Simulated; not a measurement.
ZnO:
```xyz
2
Lattice="0.0000 2.1325 2.1325 2.1325 0.0000 2.1325 2.1325 2.1325 0.0000" Properties=species:S:1:pos:R:3 pbc="T T T"
Zn     2.1325     2.1325     2.1325
O      0.0000     0.0000     0.0000
```

Relaxed with PBEsol.

Problem. Give the optical modes at the zone centre with their infrared and Raman activity from DFPT, the unnamed program at the PBEsol level (PAW).

Solution. Transverse frequencies, without the LO–TO term; a row sums one degenerate level.

| ω (cm⁻¹) | degeneracy | IR ((D/Å)²/amu) | Raman (Å⁴/amu) | activity | symmetry |
|---|---|---|---|---|---|
| 232 | 3 | 31.34 | 0 | IR | T1u |

Problem. How high does the top mode go among those that the LO–TO term moves?

Solution. 514 cm⁻¹ for q along x.

Space group Fm-3m (rock salt). This is a known high-pressure phase of the composition, computed here at zero pressure and temperature. The PBEsol relaxation kept the symmetry of its start; phonons on a q-mesh show no instability.

Potentials: the later of the program's two PAW sets.
